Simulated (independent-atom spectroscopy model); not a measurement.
Line intensities are computed for a thin foil, without absorption or detector efficiency. Only a fixed set of main lines is modelled (Kα, Kβ; from Sc Lℓ, Lη, Lα, Lβ1-4,6,15, Lγ1-3; from Gd Mα and Mβ, which are rough), and Siegbahn partners within 80 eV are merged at their weighted mean. Lines under 0.5 % are left out. Conditions: 60 keV beam, spectrum up to 10 keV.

Problem. Every element of the compound shows at least one peak. Which elements are present, and in what ratio?

```csv
energy (keV),relative intensity
1.909,66.1
1.977,20.1
4.121,3.9
4.529,1.2
4.649,100.0
5.042,43.7
5.062,6.6
5.143,10.2
5.212,0.89
5.384,16.3
5.792,7.3
6.069,3.9
7.822,1.4
8.904,30.0
```

In this model the signal per atom, relative to the largest, is 1.00 for the peak at 1.909, 0.504 for the peak at 4.649.

Solution. La₃Os. Assignments: 1.909 Os Mα1,2, 1.977 Os Mβ, 4.121 La Lℓ, 4.529 La Lη, 4.649 La Lα1,2, 5.042 La Lβ1, 5.062 La Lβ4, 5.143 La Lβ3, 5.212 La Lβ6, 5.384 La Lβ2,15, 5.792 La Lγ1, 6.069 La Lγ2,3, 7.822 Os Lℓ, 8.904 Os Lα1,2. Intensity over signal per atom gives Os 66.1/1.00 ≈ 66, La 100.0/0.504 ≈ 200, in the ratio 1 : 3.
